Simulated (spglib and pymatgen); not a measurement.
```
CELL_PARAMETERS angstrom
     -1.61084     1.61084     5.58908
      1.61084    -1.61084     5.58908
      1.61084     1.61084    -5.58908
ATOMIC_POSITIONS crystal
  Zr 0.34627 0.34627 0.00000
  Zr 0.65373 0.65373 0.00000
  Cu 0.00000 0.00000 0.00000
```

### Question
Give the reciprocal lattice vectors (with 2π) and the volume of the Brillouin zone.

### Answer
rows in 1/Å:
```
0.0000  1.9503  0.5621
1.9503  0.0000  0.5621
1.9503  1.9503  0.0000
```

Zone volume 4.276 Å⁻³.

### Question
How many irreducible k-points remain of a Γ-centred 19×19×19 mesh, with time reversal?

### Answer
550 of 6859.

Coordinates from mp-193 of the Materials Project (computed, not measured). By spglib and pymatgen, symprec 0.01 Å.
